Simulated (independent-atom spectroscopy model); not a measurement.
# Angle-resolved photoemission from 0.88 nm WSe₂ on GaAs

Model calculation of the angle-resolved photoelectron peak ratio of a uniform film on a substrate, with effective attenuation lengths from TPP-2M inelastic mean free paths (nominal band gaps) corrected for elastic scattering by the single-scattering albedo, Dirac-Hartree-Slater cross sections, magic-angle geometry in the dipole approximation. Angles are from the surface normal. Film WSe₂ (8.33 g/cm³) on GaAs (5.32 g/cm³), photon energy 1486.7 eV, peaks W 4d5/2 (film) and Ga 2p3/2 (substrate).

Attenuation lengths: 1.80 nm for the film peak in the film, 0.736 nm for the substrate peak in the film and 0.826 nm in the substrate.

The ratio is R = R∞·[1 − exp(−d/(L_f cos θ))]/exp(−d/(L_s cos θ)), with L_f and L_s the first two lengths and R∞ = 0.6531 the ratio of the bulk signals, which holds the third.

```tsv
emission angle (°)	film/substrate ratio
0	0.834
10	0.860
20	0.945
30	1.12
40	1.47
45	1.77
50	2.23
55	3.01
```
